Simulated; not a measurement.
A relaxation computed with an electronic-structure code, from input to last step.

```yaml
crystal:
  lattice:
    - [15.1, 0.0, 0.0]
    - [0.0, 16.4, 0.0]
    - [0.0, 0.0, 15.7]
  atoms:
    - { symbol: H, position: [0.3822368712, 0.4076362158, 0.4884040672] }
    - { symbol: H, position: [0.6177631288, 0.5923637842, 0.5115959328] }
    - { symbol: H, position: [0.3793687209, 0.4777444047, 0.4038651651] }
    - { symbol: H, position: [0.6206312791, 0.5222555953, 0.5961348349] }
    - { symbol: H, position: [0.5435826752, 0.4947405778, 0.4117529792] }
    - { symbol: H, position: [0.4564173248, 0.5052594222, 0.5882470208] }
    - { symbol: H, position: [0.5501973247, 0.4191838096, 0.4910218546] }
    - { symbol: H, position: [0.4498026753, 0.5808161904, 0.5089781454] }
    - { symbol: H, position: [0.3643347029, 0.2791559158, 0.2987435145] }
    - { symbol: H, position: [0.6356652971, 0.7208440842, 0.7012564855] }
    - { symbol: H, position: [0.2968973461, 0.348433534, 0.3551632624] }
    - { symbol: H, position: [0.7031026539, 0.651566466, 0.6448367376] }
    - { symbol: C, position: [0.4327909033, 0.3613139008, 0.3715748358] }
    - { symbol: C, position: [0.5672090967, 0.6386860992, 0.6284251642] }
    - { symbol: C, position: [0.4210213598, 0.4309219876, 0.4341239587] }
    - { symbol: C, position: [0.5789786402, 0.5690780124, 0.5658760413] }
    - { symbol: C, position: [0.5075218108, 0.4677974346, 0.4656925299] }
    - { symbol: C, position: [0.4924781892, 0.5322025654, 0.5343074701] }
    - { symbol: "N", position: [0.3590037157, 0.3292147795, 0.3383616384] }
    - { symbol: "N", position: [0.6409962843, 0.6707852205, 0.6616383616] }
    - { symbol: O, position: [0.5079922233, 0.334128619, 0.3528627747] }
    - { symbol: O, position: [0.4920077767, 0.665871381, 0.6471372253] }
basis:
  ecutwfc: 420
kpoints:
  mp_grid: { grid: [1, 1, 1] }
hamiltonian:
  xc: pbe
  dispersion: d3bj
scf:
  occupations: { method: gaussian, width: 0.01 }
output:
  forces: true
  eigenvalues: true
relax:
  adjacent_minimum: "off"
  f_tol: 0.01
  max_steps: 60
```

```bash
dft run input.yaml --threads 4 --pin off --max-ram 9216MiB --backend cpu --events-out ev --progress --plain --runs-dir out
```

Theory: DFT PBE+D3(BJ), scalar-relativistic, plane waves, PAW.

Of 28 frames 9 are shown, positions in Å and forces in eV/Å; the SCF threshold varies from step to step. The mark taken_back stands on steps that the optimiser undid.

```xyz
22
Lattice="15.1000 0.0000 0.0000 0.0000 16.4000 0.0000 0.0000 0.0000 15.7000" Properties=species:S:1:pos:R:3:forces:R:3 pbc="T T T" step=1 free_energy_over_end_meV_per_atom=5.84
H     5.7718    6.6852    7.6679   -0.0340    0.0180    0.0450
H     9.3282    9.7148    8.0321    0.0340   -0.0180   -0.0450
H     5.7285    7.8350    6.3407   -0.0490    0.1010    0.0300
H     9.3715    8.5650    9.3593    0.0490   -0.1010   -0.0300
H     8.2081    8.1137    6.4645    0.0270   -0.0470   -0.0370
H     6.8919    8.2863    9.2355   -0.0270    0.0470    0.0370
H     8.3080    6.8746    7.7090   -0.0040   -0.0630   -0.1020
H     6.7920    9.5254    7.9910    0.0040    0.0630    0.1020
H     5.5015    4.5782    4.6903   -0.0090    0.6590    0.4810
H     9.5985   11.8218   11.0097    0.0090   -0.6590   -0.4810
H     4.4832    5.7143    5.5761    0.4570   -0.1220   -0.1120
H    10.6168   10.6857   10.1239   -0.4570    0.1220    0.1120
C     6.5351    5.9255    5.8337    2.5870   -0.3310    0.0610
C     8.5649   10.4745    9.8663   -2.5870    0.3310   -0.0610
C     6.3574    7.0671    6.8157   -0.1800    0.0340    0.0320
C     8.7426    9.3329    8.8843    0.1800   -0.0340   -0.0320
C     7.6636    7.6719    7.3114    0.0790   -0.0430    0.0810
C     7.4364    8.7281    8.3886   -0.0790    0.0430   -0.0810
N     5.4210    5.3991    5.3123   -1.3870   -0.8420   -0.7490
N     9.6790   11.0009   10.3877    1.3870    0.8420    0.7490
O     7.6707    5.4797    5.5399   -1.3710    0.4870    0.2550
O     7.4293   10.9203   10.1601    1.3710   -0.4870   -0.2550
22
Lattice="15.1000 0.0000 0.0000 0.0000 16.4000 0.0000 0.0000 0.0000 15.7000" Properties=species:S:1:pos:R:3:forces:R:3 pbc="T T T" step=4 free_energy_over_end_meV_per_atom=0.46
H     5.7746    6.6556    7.6876    0.0100   -0.0070   -0.0070
H     9.3254    9.7444    8.0124   -0.0100    0.0070    0.0070
H     5.7182    7.8151    6.3682    0.0070   -0.0160   -0.0030
H     9.3818    8.5849    9.3318   -0.0070    0.0160    0.0030
H     8.2098    8.0721    6.4635   -0.0010   -0.0020    0.0000
H     6.8902    8.3279    9.2365    0.0010    0.0020    0.0000
H     8.3024    6.8580    7.7226    0.0010   -0.0010    0.0100
H     6.7976    9.5420    7.9774   -0.0010    0.0010   -0.0100
H     5.4850    4.6119    4.6631    0.0160   -0.0210   -0.0160
H     9.6150   11.7881   11.0369   -0.0160    0.0210    0.0160
H     4.4950    5.7225    5.5678   -0.0080    0.0230    0.0200
H    10.6050   10.6775   10.1322    0.0080   -0.0230   -0.0200
C     6.5640    5.9059    5.8409   -0.0290   -0.0030   -0.0530
C     8.5360   10.4941    9.8591    0.0290    0.0030    0.0530
C     6.3555    7.0449    6.8340   -0.0290    0.0170    0.0310
C     8.7445    9.3551    8.8660    0.0290   -0.0170   -0.0310
C     7.6617    7.6582    7.3238    0.0090    0.0060   -0.0020
C     7.4383    8.7418    8.3763   -0.0090   -0.0060    0.0020
N     5.4134    5.3975    5.2976    0.0110    0.0200    0.0240
N     9.6866   11.0025   10.4024   -0.0110   -0.0200   -0.0240
O     7.6683    5.4691    5.5365    0.0230   -0.0110    0.0090
O     7.4317   10.9309   10.1635   -0.0230    0.0110   -0.0090
22
Lattice="15.1000 0.0000 0.0000 0.0000 16.4000 0.0000 0.0000 0.0000 15.7000" Properties=species:S:1:pos:R:3:forces:R:3 pbc="T T T" step=8 free_energy_over_end_meV_per_atom=0.39
H     5.8022    6.6047    7.7199    0.0010    0.0020    0.0020
H     9.2978    9.7953    7.9801   -0.0010   -0.0020   -0.0020
H     5.7006    7.7839    6.4189    0.0000   -0.0020    0.0020
H     9.3994    8.6161    9.2811    0.0000    0.0020   -0.0020
H     8.2090    8.0433    6.4656   -0.0010    0.0020    0.0010
H     6.8910    8.3567    9.2344    0.0010   -0.0020   -0.0010
H     8.3078    6.8594    7.7541   -0.0010    0.0010   -0.0040
H     6.7922    9.5406    7.9459    0.0010   -0.0010    0.0040
H     5.4820    4.6408    4.6360   -0.0070    0.0030    0.0030
H     9.6180   11.7592   11.0640    0.0070   -0.0030   -0.0030
H     4.5018    5.7660    5.5412    0.0020   -0.0040   -0.0050
H    10.5982   10.6340   10.1588   -0.0020    0.0040    0.0050
C     6.5668    5.8954    5.8500    0.0010    0.0030    0.0090
C     8.5332   10.5046    9.8500   -0.0010   -0.0030   -0.0090
C     6.3589    7.0188    6.8623    0.0030   -0.0030   -0.0080
C     8.7411    9.3812    8.8377   -0.0030    0.0030    0.0080
C     7.6638    7.6472    7.3360   -0.0010    0.0000    0.0010
C     7.4362    8.7528    8.3640    0.0010    0.0000   -0.0010
N     5.4154    5.4161    5.2846    0.0070   -0.0020   -0.0050
N     9.6846   10.9839   10.4154   -0.0070    0.0020    0.0050
O     7.6686    5.4435    5.5582   -0.0040    0.0010    0.0020
O     7.4314   10.9565   10.1418    0.0040   -0.0010   -0.0020
22
Lattice="15.1000 0.0000 0.0000 0.0000 16.4000 0.0000 0.0000 0.0000 15.7000" Properties=species:S:1:pos:R:3:forces:R:3 pbc="T T T" step=11 free_energy_over_end_meV_per_atom=0.35
H     5.8307    6.5719    7.7565    0.0120    0.0120   -0.0070
H     9.2693    9.8281    7.9435   -0.0120   -0.0120    0.0070
H     5.6751    7.7512    6.4591    0.0140   -0.0210    0.0080
H     9.4249    8.6488    9.2409   -0.0140    0.0210   -0.0080
H     8.1784    8.0629    6.4497   -0.0050   -0.0020    0.0090
H     6.9216    8.3371    9.2503    0.0050    0.0020   -0.0090
H     8.3310    6.8741    7.7298   -0.0040    0.0030   -0.0090
H     6.7690    9.5259    7.9702    0.0040   -0.0030    0.0090
H     5.4801    4.6606    4.6147    0.0140    0.0020    0.0100
H     9.6199   11.7394   11.0853   -0.0140   -0.0020   -0.0100
H     4.5116    5.8236    5.4832    0.0520   -0.0210   -0.0120
H    10.5884   10.5764   10.2168   -0.0520    0.0210    0.0120
C     6.5667    5.8732    5.8753    0.0430   -0.0080   -0.0350
C     8.5333   10.5268    9.8247   -0.0430    0.0080    0.0350
C     6.3587    6.9983    6.8860   -0.0140   -0.0060   -0.0020
C     8.7413    9.4017    8.8140    0.0140    0.0060    0.0020
C     7.6622    7.6512    7.3311    0.0000    0.0040    0.0020
C     7.4378    8.7488    8.3689    0.0000   -0.0040   -0.0020
N     5.4213    5.4367    5.2632   -0.0200    0.0280    0.0230
N     9.6787   10.9633   10.4368    0.0200   -0.0280   -0.0230
O     7.6645    5.3853    5.6248   -0.0880    0.0190    0.0160
O     7.4355   11.0147   10.0752    0.0880   -0.0190   -0.0160
22
Lattice="15.1000 0.0000 0.0000 0.0000 16.4000 0.0000 0.0000 0.0000 15.7000" Properties=species:S:1:pos:R:3:forces:R:3 pbc="T T T" step=15 free_energy_over_end_meV_per_atom=0.24
H     5.8724    6.5428    7.8080    0.0170    0.0160   -0.0040
H     9.2276    9.8572    7.8920   -0.0170   -0.0160    0.0040
H     5.6319    7.7079    6.5095    0.0230   -0.0230    0.0030
H     9.4681    8.6921    9.1905   -0.0230    0.0230   -0.0030
H     8.1081    8.1286    6.4159   -0.0220   -0.0190    0.0360
H     6.9919    8.2714    9.2841    0.0220    0.0190   -0.0360
H     8.3704    6.9055    7.6486   -0.0250    0.0170   -0.0110
H     6.7296    9.4945    8.0514    0.0250   -0.0170    0.0110
H     5.4937    4.6782    4.6008   -0.0030   -0.0140   -0.0060
H     9.6063   11.7218   11.0992    0.0030    0.0140    0.0060
H     4.5351    5.9096    5.3819    0.0660   -0.0190   -0.0020
H    10.5649   10.4904   10.3181   -0.0660    0.0190    0.0020
C     6.5605    5.8409    5.9201    0.0650   -0.0760   -0.0970
C     8.5395   10.5591    9.7799   -0.0650    0.0760    0.0970
C     6.3532    6.9792    6.9148   -0.0050   -0.0200    0.0110
C     8.7468    9.4208    8.7852    0.0050    0.0200   -0.0110
C     7.6544    7.6699    7.3105    0.0150    0.0070   -0.0180
C     7.4456    8.7301    8.3895   -0.0150   -0.0070    0.0180
N     5.4362    5.4755    5.2228    0.0840    0.0470    0.0690
N     9.6638   10.9245   10.4772   -0.0840   -0.0470   -0.0690
O     7.6404    5.2780    5.7534   -0.2190    0.0940    0.0280
O     7.4596   11.1220    9.9466    0.2190   -0.0940   -0.0280
22
Lattice="15.1000 0.0000 0.0000 0.0000 16.4000 0.0000 0.0000 0.0000 15.7000" Properties=species:S:1:pos:R:3:forces:R:3 pbc="T T T" step=18 free_energy_over_end_meV_per_atom=0.17 taken_back
H     5.8937    6.5278    7.8336    0.0060   -0.0140   -0.0190
H     9.2063    9.8722    7.8664   -0.0060    0.0140    0.0190
H     5.6163    7.6883    6.5373   -0.0040    0.0110    0.0110
H     9.4837    8.7117    9.1627    0.0040   -0.0110   -0.0110
H     8.0795    8.1446    6.4065    0.0010    0.0050   -0.0030
H     7.0205    8.2554    9.2935   -0.0010   -0.0050    0.0030
H     8.3801    6.9162    7.6241   -0.0030    0.0050   -0.0010
H     6.7199    9.4838    8.0759    0.0030   -0.0050    0.0010
H     5.5010    4.6869    4.5986   -0.0070    0.0180    0.0050
H     9.5990   11.7131   11.1014    0.0070   -0.0180   -0.0050
H     4.5548    5.9484    5.3461    0.0050    0.0030   -0.0050
H    10.5452   10.4516   10.3539   -0.0050   -0.0030    0.0050
C     6.5591    5.8363    5.9316   -0.0300   -0.1220    0.1140
C     8.5409   10.5637    9.7684    0.0300    0.1220   -0.1140
C     6.3514    6.9689    6.9312    0.0050    0.0450   -0.0330
C     8.7486    9.4311    8.7688   -0.0050   -0.0450    0.0330
C     7.6503    7.6748    7.3056   -0.0020   -0.0040    0.0020
C     7.4497    8.7252    8.3944    0.0020    0.0040   -0.0020
N     5.4487    5.4962    5.2068    0.0150    0.0050   -0.0390
N     9.6513   10.9038   10.4932   -0.0150   -0.0050    0.0390
O     7.6233    5.2402    5.8037    0.0070    0.0410   -0.0390
O     7.4767   11.1598    9.8963   -0.0070   -0.0410    0.0390
22
Lattice="15.1000 0.0000 0.0000 0.0000 16.4000 0.0000 0.0000 0.0000 15.7000" Properties=species:S:1:pos:R:3:forces:R:3 pbc="T T T" step=21 free_energy_over_end_meV_per_atom=0.05
H     5.9231    6.5032    7.8760    0.0060    0.0030   -0.0180
H     9.1769    9.8968    7.8240   -0.0060   -0.0030    0.0180
H     5.5875    7.6560    6.5840    0.0070    0.0000    0.0070
H     9.5125    8.7440    9.1160   -0.0070    0.0000   -0.0070
H     8.0359    8.1653    6.3910   -0.0050   -0.0010    0.0030
H     7.0641    8.2347    9.3090    0.0050    0.0010   -0.0030
H     8.3948    6.9319    7.5903   -0.0050    0.0070   -0.0020
H     6.7052    9.4681    8.1097    0.0050   -0.0070    0.0020
H     5.5160    4.7157    4.5743   -0.0150    0.0140    0.0040
H     9.5840   11.6843   11.1257    0.0150   -0.0140   -0.0040
H     4.5816    6.0025    5.2933    0.0090   -0.0010   -0.0050
H    10.5184   10.3975   10.4067   -0.0090    0.0010    0.0050
C     6.5519    5.8124    5.9666    0.0160   -0.0320    0.0190
C     8.5481   10.5876    9.7334   -0.0160    0.0320   -0.0190
C     6.3458    6.9512    6.9597   -0.0010    0.0050    0.0100
C     8.7542    9.4488    8.7403    0.0010   -0.0050   -0.0100
C     7.6431    7.6802    7.2992   -0.0060   -0.0110   -0.0040
C     7.4569    8.7198    8.4008    0.0060    0.0110    0.0040
N     5.4671    5.5267    5.1806    0.0540   -0.0220    0.0020
N     9.6329   10.8733   10.5194   -0.0540    0.0220   -0.0020
O     7.6009    5.1811    5.8814   -0.0630    0.0300   -0.0190
O     7.4991   11.2189    9.8186    0.0630   -0.0300    0.0190
22
Lattice="15.1000 0.0000 0.0000 0.0000 16.4000 0.0000 0.0000 0.0000 15.7000" Properties=species:S:1:pos:R:3:forces:R:3 pbc="T T T" step=25 free_energy_over_end_meV_per_atom=0.00
H     5.9506    6.4790    7.9180    0.0010   -0.0020    0.0000
H     9.1494    9.9210    7.7820   -0.0010    0.0020    0.0000
H     5.5630    7.6256    6.6343    0.0000   -0.0010    0.0010
H     9.5370    8.7744    9.0657    0.0000    0.0010   -0.0010
H     7.9915    8.1783    6.3774   -0.0010   -0.0010    0.0040
H     7.1085    8.2217    9.3226    0.0010    0.0010   -0.0040
H     8.4066    6.9462    7.5618   -0.0020    0.0020   -0.0010
H     6.6934    9.4538    8.1382    0.0020   -0.0020    0.0010
H     5.5332    4.7457    4.5499   -0.0010    0.0010   -0.0020
H     9.5668   11.6543   11.1501    0.0010   -0.0010    0.0020
H     4.6158    6.0606    5.2381    0.0140   -0.0060   -0.0020
H    10.4842   10.3394   10.4619   -0.0140    0.0060    0.0020
C     6.5448    5.7932    5.9985   -0.0110   -0.0080   -0.0130
C     8.5552   10.6068    9.7015    0.0110    0.0080    0.0130
C     6.3405    6.9325    6.9910    0.0000    0.0050    0.0010
C     8.7595    9.4675    8.7090    0.0000   -0.0050   -0.0010
C     7.6350    7.6831    7.2952    0.0020   -0.0030   -0.0050
C     7.4650    8.7169    8.4048   -0.0020    0.0030    0.0050
N     5.4853    5.5485    5.1667   -0.0010    0.0070    0.0130
N     9.6147   10.8515   10.5333    0.0010   -0.0070   -0.0130
O     7.5742    5.1283    5.9492    0.0010    0.0030    0.0010
O     7.5258   11.2717    9.7508   -0.0010   -0.0030   -0.0010
22
Lattice="15.1000 0.0000 0.0000 0.0000 16.4000 0.0000 0.0000 0.0000 15.7000" Properties=species:S:1:pos:R:3:forces:R:3 pbc="T T T" step=28 free_energy_over_end_meV_per_atom=0.00
H     5.9585    6.4713    7.9281    0.0010    0.0000   -0.0010
H     9.1415    9.9287    7.7719   -0.0010    0.0000    0.0010
H     5.5574    7.6179    6.6481    0.0020   -0.0010    0.0000
H     9.5426    8.7821    9.0519   -0.0020    0.0010    0.0000
H     7.9846    8.1776    6.3756   -0.0010    0.0010   -0.0020
H     7.1154    8.2224    9.3244    0.0010   -0.0010    0.0020
H     8.4086    6.9483    7.5596    0.0010    0.0000    0.0000
H     6.6914    9.4517    8.1404   -0.0010    0.0000    0.0000
H     5.5373    4.7559    4.5416    0.0020    0.0000    0.0020
H     9.5627   11.6441   11.1584   -0.0020    0.0000   -0.0020
H     4.6257    6.0769    5.2255   -0.0010    0.0040    0.0000
H    10.4743   10.3231   10.4745    0.0010   -0.0040    0.0000
C     6.5437    5.7890    6.0052   -0.0040   -0.0100    0.0080
C     8.5563   10.6110    9.6948    0.0040    0.0100   -0.0080
C     6.3401    6.9275    6.9989    0.0020    0.0000    0.0000
C     8.7599    9.4725    8.7011   -0.0020    0.0000    0.0000
C     7.6339    7.6825    7.2955   -0.0020    0.0010    0.0010
C     7.4661    8.7175    8.4045    0.0020   -0.0010   -0.0010
N     5.4869    5.5501    5.1692    0.0050   -0.0030   -0.0050
N     9.6131   10.8499   10.5308   -0.0050    0.0030    0.0050
O     7.5696    5.1180    5.9621   -0.0030    0.0080   -0.0060
O     7.5304   11.2820    9.7379    0.0030   -0.0080    0.0060
```

Time: 2.9 min on 4 threads of Arm Neoverse V2 (shared host), peak memory 2 GiB.